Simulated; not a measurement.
Cd2TeS as one 4-atom ordering (P-4m2) on the zincblende lattice at its r2SCAN geometry. One r2SCAN run serves as the base. The settings are then varied one at a time, some on purpose to values that make no sense. Doubtful ones may also carry a cap on iterations. All numbers are computed, and spin polarisation is off unless an edit sets a moment.

Base input:
```yaml
crystal:
  lattice:
    - [4.4080207386, 0.0, 0.0]
    - [0.0, 4.4080207386, 0.0]
    - [0.0, 0.0, 6.1822293693]
  atoms:
    - { symbol: S, position: [0.0, 0.0, 0.0] }
    - { symbol: Cd, position: [0.0, 0.5, 0.7800194775] }
    - { symbol: Te, position: [0.5, 0.5, 0.5] }
    - { symbol: Cd, position: [0.5, 0.0, 0.2199805225] }
kpoints:
  mp_grid: { grid: [4, 4, 4] }
hamiltonian:
  xc: r2scan
scf:
  occupations: { method: fixed }
  n_extra_bands: 5
output:
  forces: true
  stress: true
  eigenvalues: true
```

Base results:
```
Basis set: ecut = 500 eV, 3003 PW (Γ)
Symmetry: 8 space group operations
Space group: P-4m2 (ITA 115)
k-points: 18 of 64 (time reversal used)
SCF converged after 7 iterations
Free energy (F): -24439.562992 eV
Fermi energy:    6.833817 eV
--- Stress (GPa, compression-positive) ---
        0.112865       0.000000       0.000000
        0.000000       0.112865       0.000000
        0.000000       0.000000      -0.072722
  P = ⅓ Tr σ = 0.0510 GPa (0.510 kbar)
```
The gap over this mesh is 0.923 eV.

Command: `dft run input.yaml --threads 4 --pin off --max-ram 3686MiB --backend cpu --events-out ev --progress --plain --runs-dir out`.

Problem. These lines are set or replaced. What follows?
```yaml
kpoints:
  mp_grid: { grid: [2, 2, 2] }
```

Solution. The free energy moves by +186 meV an atom, the mean stress by +1.23 GPa and the gap on the mesh by -0.065 eV (to 0.858). The mesh is too coarse.
Lines that differ from the base's log, and the results:
```
k-points: 6 of 8
SCF converged after 7 iterations
Free energy (F): -24438.820975 eV
Fermi energy:    6.933255 eV
--- Forces (eV/Å), atoms counted from 1 ---
  atom   1  S       0.00000      0.00000      0.00000
  atom   2  Cd      0.00000      0.00000    -0.04684
  atom   3  Te      0.00000      0.00000      0.00000
  atom   4  Cd      0.00000      0.00000      0.04684
--- Stress (GPa, compression-positive) ---
        2.033077       0.000000       0.000000
        0.000000       2.033077       0.000000
        0.000000       0.000000      -0.237120
  P = ⅓ Tr σ = 1.2763 GPa (12.763 kbar)
```

Problem. Predict the outcome of this edit.
```yaml
scf:
  mixing: { preconditioner: resta }
```

Solution. It converges in 7 iterations, as the base does. This key steers the way to the solution, not the solution: the results stay as they were.

Problem. Predict the outcome of this edit.
```yaml
basis:
  ecutwfc: 500
```

Solution. This is the cutoff that the base took by default, so nothing changes.

Problem. What happens with this change?
```yaml
scf:
  max_iter: 64
basis:
  ecutwfc: 120
```

Solution. 359 plane waves in place of 3003. The free energy moves by +146267 meV an atom, the mean stress by +0.78 GPa and the gap on the mesh by -0.804 eV (to 0.119). The basis is too small: these are errors of the cutoff.
Lines that differ from the base's log, and the results:
```
Warning: basis.ecutwfc = 120 eV is below the records' recommended 500 eV, and the density's cutoff is lower with it unless basis.ecutrho_ratio is high enough to keep the records' density cutoff: compare with a run at a higher cutoff
Basis set: ecut = 120 eV, 359 PW (Γ)
SCF converged after 10 iterations
Free energy (F): -23854.494791 eV
Fermi energy:    6.883346 eV
--- Forces (eV/Å), atoms counted from 1 ---
  atom   1  S       0.00000      0.00000      0.00000
  atom   2  Cd      0.00000      0.00000      1.80722
  atom   3  Te      0.00000      0.00000      0.00000
  atom   4  Cd      0.00000      0.00000    -1.80722
--- Stress (GPa, compression-positive) ---
        1.708907       0.000000       0.000000
        0.000000       1.708907       0.000000
        0.000000       0.000000      -0.929516
  P = ⅓ Tr σ = 0.8294 GPa (8.294 kbar)
--- Band table (eV; the first three rows and the last of 18) ---
  k-point 0: bands = […, 2.0265, 5.3575, 5.3575, 6.0735, 6.8833, 6.8833, 7.0024, 9.6960, 11.4143, 14.5065, …]
  k-point 1: bands = […, 2.4819, 5.0411, 5.5188, 5.5188, 6.6807, 6.6807, 8.0557, 9.8199, 11.6016, 13.2985, …]
  k-point 2: bands = […, 3.5853, 3.6505, 5.6972, 5.6972, 6.4419, 6.4419, 9.1518, 9.4439, 12.0886, 12.3251, …]
  k-point 17: bands = […, 2.1551, 2.1551, 5.1933, 5.2136, 5.2136, 5.3182, 10.6946, 10.6946, 12.9242, 13.4705, …]
```

Problem. What happens with this change?
```yaml
kpoints:
  mp_grid: { grid: [2, 4, 6] }
```

Solution. The free energy moves by +80 meV an atom, the mean stress by +0.57 GPa (single components by up to 2.2) and the gap on the mesh by -0.025 eV (to 0.898). The mesh breaks the crystal's symmetry, so the stress, and any force that symmetry no longer fixes, lose it too. The mesh is too coarse.
```
Warning: crystal.symmetry: narrowed to the stabiliser of the k-point mesh — unitary ops 8 → 4 […]
Symmetry: 4 space group operations
k-points: 24 of 48 (time reversal used)
SCF converged after 7 iterations
Free energy (F): -24439.244910 eV
Fermi energy:    6.871959 eV
--- Forces (eV/Å), atoms counted from 1 ---
  atom   1  S       0.00000      0.00000    -0.13632
  atom   2  Cd      0.00000      0.00000      0.11524
  atom   3  Te      0.00000      0.00000    -0.11305
  atom   4  Cd      0.00000      0.00000      0.13406
--- Stress (GPa, compression-positive) ---
        2.335087       0.000000       0.000000
        0.000000      -0.191978       0.000000
        0.000000       0.000000      -0.269402
  P = ⅓ Tr σ = 0.6246 GPa (6.246 kbar)
```

Problem. These lines are set or replaced. What follows?
```yaml
hamiltonian:
  pseudopotentials: { kind: nc }
```

Solution. Another set of potentials replaces the default one; the cutoff becomes 1306 eV and the cell holds 62 electrons (base 62). The mean stress moves by -0.01 GPa and the gap on the mesh by +0.005 eV (to 0.928). Totals and absolute levels hang on the potentials; gap and stress can be compared.
```
Basis set: ecut = 1306.15 eV, 12841 PW (Γ)
SCF converged after 8 iterations
Free energy (F): -12426.553735 eV
Fermi energy:    6.912404 eV
--- Stress (GPa, compression-positive) ---
        0.100956       0.000000       0.000000
        0.000000       0.100956       0.000000
        0.000000       0.000000      -0.083714
  P = ⅓ Tr σ = 0.0394 GPa (0.394 kbar)
```

No spin-orbit coupling is included; it can move band edges with weight on the heavy atoms by tenths of an eV.

Gaps or overlaps of about a tenth of an eV are at the limit of these meshes: between the points read a gap can be smaller or closed.

Run times: 7 timed runs behind this (inputs of 4 atoms) took 0.99 to 22 s of wall time each (median 4.8 s), on 4 threads (processor not recorded). For example: r2SCAN single point, 4.8 s. The program was a development build.
